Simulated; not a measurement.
How far is this NbAg4 from the hull?

Theory: DFT PBE, scalar-relativistic, plane waves, PAW. Settings: cutoff 420 eV, Γ-centred meshes spaced at most about 0.3 Å⁻¹, and about 0.25 Å⁻¹ or finer for metals (2π included), Gaussian smearing. No spin polarisation.

Energies over the elements count from the elements' standard structures at the same level, with no fitted energy shifts.

All energies are static (0 K, no zero-point motion).

The only competitors are the elements: no database compound of this system was among the rivals.

The candidate was reached from: Co4H type (P-3m1).

```
Nb Ag
1.0
     2.90072    0.00000    0.00000
    -1.45036    2.51210    0.00000
     0.00000    0.00000   12.24079
Nb Ag
1 4
Direct
  0.00000 0.00000 0.00000
  0.33333 0.66667 0.79791
  0.33333 0.66667 0.40051
  0.66667 0.33333 0.20209
  0.66667 0.33333 0.59949
```

Problem. Is it stable, and against what?

Solution. Not stable. Its formation energy is 0.115 eV/atom. The lowest competing mixture at this composition is this:

```tsv
phase	space group	source	share of atoms	ΔE_f (eV/atom)
Nb	-	element	0.2000	0.000
Ag	-	element	0.8000	-0.0048
```

The lowest database cell of Ag (-0.0048) lies slightly below the reference, hence the non-zero entry.

The mixture lies at -0.004 eV/atom, and the candidate lies 119 meV/atom above it. The candidate matches no cell in the subsets of the Crystallography Open Database and the Materials Project at hand. It is metastable at best. Whether it is a true minimum wasn't tested by phonons.
